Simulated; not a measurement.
Ca₃PN (anti-perovskite)

```xyz
5
Lattice="4.6993 0.0000 0.0000 0.0000 4.6993 0.0000 0.0000 0.0000 4.6993" Properties=species:S:1:pos:R:3 pbc="T T T"
Ca     2.3496     0.0000     2.3496
Ca     0.0000     2.3496     2.3496
Ca     2.3496     2.3496     0.0000
P      0.0000     0.0000     0.0000
N      2.3496     2.3496     2.3496
```

This relaxed cell (volume V₀) is scaled evenly in all directions, its shape held. Symmetry pins the atoms to their sites.

All values below come from r2SCAN (plane waves to 500 eV, PAW, scalar-relativistic). k mesh 7×7×7 (Γ-centred), Fermi-Dirac smearing 0.05 eV. Stress and pressure are positive under compression. Ca3PN was relaxed with its symmetry unable to fall.

At one point of the scan the stress tensor (GPa) is:

```
   6.26     0.00     0.00
   0.00     6.26     0.00
   0.00     0.00     6.26
```

Question: Which point is it?
(A) V/V₀ = 0.950
(B) V/V₀ = 0.975
(C) V/V₀ = 0.925
(D) V/V₀ = 0.900

Answer: C, V/V₀ = 0.925

(A scan under strain: stresses follow from slopes of the energy per volume, elastic moduli from its curvatures.)
